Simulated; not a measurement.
CrAgO2 in space group C2/m (No. 12; Cr on 2d, O on 4i, Ag on 2a), plane-wave PAW PBE, all energies at zero smearing, with the estimated change up to a 700 eV cutoff added, with one set of potentials and settings (totals compare only within such a set). Cell of 8 atoms (2 Cr, 4 O, 2 Ag): -24207.205 eV.

```csv
element,reference phase,E (eV/atom)
Cr,"Im-3m, 2 atoms in the cell, spin-polarised",-3377.7530
O,"C2/m, 4 atoms in the cell, spin-polarised",-565.0000
Ag,"R-3m, 3 atoms in the cell",-7590.5531
```

Formation energy per atom, worked out: (-24207.205 − 2×(-3377.7530) − 4×(-565.0000) − 2×(-7590.5531))/8 = -1.324 eV/atom (-128 kJ per mol of atoms), at 0 K, without zero-point energy or fitted corrections.

The workflow started from an entry of the Crystallography Open Database (COD). Whether it is the stable phase at ambient conditions was not checked. The cell lies within 0.15 Å of space group R-3m, so the lower symmetry may be a remainder of the relaxation or due to the spin order. Symmetry was held in the PBE relaxation, as lowered by the spin order; its stability against distortions is not shown here. Spin order of the final state: antiferromagnetic, chosen from 4 collinear starts compared on coarse meshes (ties went to the first, and starts can fall back to one state), not a proven ground state. No Hubbard U is applied. The references are the lowest solids computed at this level, not always the standard phases (solids in place of the gases).

Potentials: the later of the program's two PAW sets.
